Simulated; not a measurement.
Computed with DFT PBEsol, scalar-relativistic, plane waves, PAW.

Cutoff 420 eV; k points 12×12×12 on the computed 4-atom cell (Γ-centred); Gaussian smearing, width 0.10 eV; no spin polarisation.

```
Hf Sc Si
1.0
     3.99176    0.00702    0.00000
     0.00364    1.91674    5.10377
    -0.00364   -1.91674    5.10377
Hf Sc Si
1 1 2
Direct
  0.50000 0.83951 0.83951
  0.00000 0.15910 0.15910
  0.50000 0.57179 0.57179
  0.00000 0.42960 0.42960
```

(1) Is this geometry at equilibrium? Which atom feels the largest force?

(2) Give all forces and the stress.

Spin–orbit coupling is left out, which can shift energies with elements as heavy as these.

## Answers

(1) It isn't. Atom 1 (Hf) feels (0.00, 0.00, 1.50) eV/Å, 1.496 eV/Å in size.

(2)
```json
{"atom": "Hf1", "Fx": "0.000", "Fy": "0.000", "Fz": "1.496"}
{"atom": "Sc2", "Fx": "0.000", "Fy": "0.000", "Fz": "-1.000"}
{"atom": "Si3", "Fx": "0.000", "Fy": "0.000", "Fz": "0.210"}
{"atom": "Si4", "Fx": "0.000", "Fy": "0.000", "Fz": "-0.706"}
```
Stress (GPa, compression positive):
```
-17.81  -0.24   0.00
 -0.24 -12.61   0.00
  0.00   0.00  -9.86
```

Timing: the PBEsol single point behind this (4 atoms in its input) took 3.1 min of wall time on one thread (processor not recorded). Command: `dft run input.yaml --threads 1 --pin off --max-ram 1331MiB --backend cpu --events-out ev --progress --plain --runs-dir out`. The program was a development build.
